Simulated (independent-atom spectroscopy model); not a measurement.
Calculated for a thin film: kinematic factor at the mean atomic weight, Rutherford cross section in the laboratory frame with L'Ecuyer screening, area = atoms × cross section. Energy loss, isotope splitting and nuclear resonances are left out, resolution is ideal, and atoms about as light as the ion give no peak. Conditions: 0.3 MeV ¹H ions, scattering angle 150°.

**Question.** Which composition gives this spectrum?

| energy (keV) | relative intensity |
| --- | --- |
| 289.6 | 100.0 |
| 293.2 | 69.4 |

In this model the signal per atom, relative to the largest, is 0.480 for the peak at 289.6, 1.00 for the peak at 293.2.

A. Ho₃Pd₄
B. Ho₃Pd₂
C. HoPd₃
D. HoPd

**Answer.** C. Assignments: 289.6 Pd, 293.2 Ho. Intensity over signal per atom gives Pd 100.0/0.480 ≈ 210, Ho 69.4/1.00 ≈ 69, in the ratio 3 : 1.
